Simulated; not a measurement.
How hard is it to compress?

A comparison from first-principles data. Bulk modulus and its pressure derivative give the pressure that a small compression needs; a soft, simple solid makes a sensitive pressure gauge, a stiff one a good anvil or seat.

fcc Au serves as the reference. Hydrostatic compression by 3 % of the volume (V₀/V = 1.0309), no change of phase.

### Data

Levels of theory: B₀, B₀′: PBEsol, Birch–Murnaghan fit of energy against volume; volume per atom: PBEsol, relaxed cell.

Model: linear estimate = B₀ × compression; P = (B₀/B₀′)[(V₀/V)^B₀′ − 1]; modulus under load = B₀ + B₀′P; relative pressure = P/P_ref.

| crystal | B₀ (GPa) | B₀′ | V (Å³/atom) | linear estimate (GPa) | Murnaghan pressure (GPa) | modulus there (GPa) | pressure (relative) |
|---|---|---|---|---|---|---|---|
| MgZn3S4 (Pm, mP8) | 72.1 | 4.3 | 20.03 | 2.2 | 2.344 | 82.2 | 0.40 |
| fcc Au, reference | 174 | 5.8 | 17.00 | 5.2 | 5.791 | 208 | 1.00 |
| BaSi (Cmcm, oS8) | 34.4 | 4.6 | 30.04 | 1.0 | 1.124 | 39.6 | 0.194 |
| K2Se (anti-fluorite) | 17.4 | 4.4 | 36.74 | 0.52 | 0.5666 | 19.9 | 0.098 |

Runs started from generated or typed cells of the structure named: fcc Au. Not checked to be the ambient phase: BaSi (Cmcm, oS8); K2Se (anti-fluorite). No claim is made that these are known or stable phases: MgZn3S4 (Pm, mP8). Spin–orbit coupling is left out unless named.

### Worked example

Worked for BaSi (Cmcm, oS8):

1. linear estimate: 34.4 × 3/100 = 1.0 GPa
2. P = (34.4/4.6) × (1.0309^4.6 − 1) = 1.124 GPa
3. modulus there: 34.4 + 4.6 × 1.124 = 39.6 GPa
4. relative pressure: 1.124/5.791 = 0.194

Worked for fcc Au:

1. linear estimate: 174 × 3/100 = 5.2 GPa
2. P = (174/5.8) × (1.0309^5.8 − 1) = 5.791 GPa
3. modulus there: 174 + 5.8 × 5.791 = 208 GPa

### Result

By relative pressure (highest first): fcc Au (1.00 ± 0.050), MgZn3S4 (Pm, mP8) (0.40 ± 0.020), BaSi (Cmcm, oS8) (0.194 ± 0.0098), K2Se (anti-fluorite) (0.098 ± 0.0049). The ± follows from allowances picked for this note (B₀ 5 %, B₀′ 0.4), carried to first order and added in quadrature, each row's own inputs moving alone; ≈ joins neighbours closer than their two ± added in quadrature.

### Caveats

B₀′ is the least certain number of such a fit, often by half a unit. Where several phases of a formula are at hand, those over 0.1 eV/atom above the lowest were not drawn (by r²SCAN where it compared them, else by the largest value; a layered or molecular lowest phase counts only with a dispersion term); other phases could lie lower still. The rows are a sample and no shortlist: familiar crystals first, some related and some not, whatever their agreement with measurement; tables with many equal figures were not kept. Limits of the draw: no layered crystals, B₀′ of 2 to 8; no unfamiliar magnets, and cubic perovskites only if shown or known to be stable. As a rule kept out of such tables: 4f compounds, open-shell compounds run without a Hubbard term, cells found unstable in the tests at hand, cells close to a higher symmetry, and runs set to a pressure or over 12 % in volume from the crystal's fullest run.
